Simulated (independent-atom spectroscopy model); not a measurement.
# Angle-resolved photoemission from 13 nm In on SiC

Calculated: angle-resolved photoelectron peak ratio of a uniform film on a substrate, with effective attenuation lengths from TPP-2M inelastic mean free paths (nominal band gaps) corrected for elastic scattering by the single-scattering albedo, Dirac-Hartree-Slater cross sections, magic-angle geometry in the dipole approximation. Angles are from the surface normal. Film In (6.45 g/cm³) on SiC (3.21 g/cm³), photon energy 5414.7 eV, peaks In 2p3/2 (film) and Si 1s (substrate).

Attenuation lengths: 3.14 nm for the film peak in the film, 6.15 nm for the substrate peak in the film and 5.94 nm in the substrate.

The ratio is R = R∞·[1 − exp(−d/(L_f cos θ))]/exp(−d/(L_s cos θ)), with L_f and L_s the first two lengths and R∞ = 2.275 the ratio of the bulk signals, which holds the third.

| emission angle (°) | film/substrate ratio |
| --- | --- |
| 0 | 18.5 |
| 10 | 19.2 |
| 20 | 21.3 |
| 30 | 25.9 |
| 40 | 35.7 |
| 45 | 45.1 |
| 50 | 60.8 |
| 55 | 90.5 |
